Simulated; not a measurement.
Relaxed hypothetical Pd (simple cubic):

```
Pd
1.0
    5.13107     0.00000     0.00000
    2.56554     2.56554     0.00000
    0.00000     0.00000     2.56554
Pd
2
Direct
  0.00000   0.00000   0.00000
  0.50000   0.00000   0.00000
```

The atoms are displaced by Q × the pattern below (from a DFPT mode at M = (0.5, 0.5, 0.0), largest move 1; Q in Å), at fixed cell. It is one choice among 2 degenerate patterns. (q is in reciprocal vectors of the primitive cell; the cell shown is doubled to hold the pattern.)

| atom | x | y | z |
|---|---|---|---|
| Pd1 | 0.000 | -1.000 | 0.000 |
| Pd2 | 0.000 | 1.000 | 0.000 |

The numbers are results of PBEsol (plane waves to 420 eV, PAW, scalar-relativistic), not measurements. k mesh 18×18×18 (Γ-centred), Fermi-Dirac smearing 0.05 eV. The energy includes the smearing's −TS. Stress and pressure are positive under compression. With partly filled bands, energies and forces of such displacements shift with the k mesh and the smearing. Pd is run without spin polarisation. Pd was placed on the given prototype; in this space group it isn't among the measured cells at hand, so it is a hypothetical phase, unless it forms under other conditions; the measured ambient cells at hand have space group No. 225. Pd was relaxed with its symmetry unable to fall. The zero of ΔE is the undisplaced structure.

Task: Estimate the ΔE (meV/cell) and P (GPa) for Q (Å) = -0.100, -0.067, -0.017, 0.050, 0.083, 0.100.

Result: 
```
Q (Å)   ΔE (meV/cell)  P (GPa)
------  -------------  -------
-0.100            174      3.5
-0.067             74      1.6
-0.017              4      0.1
0.050              41      0.9
0.083             118      2.4
0.100             174      3.5
```

(A displaced cell: forces are minus the slopes of the energy, force constants its curvatures, and phonons follow from these.)
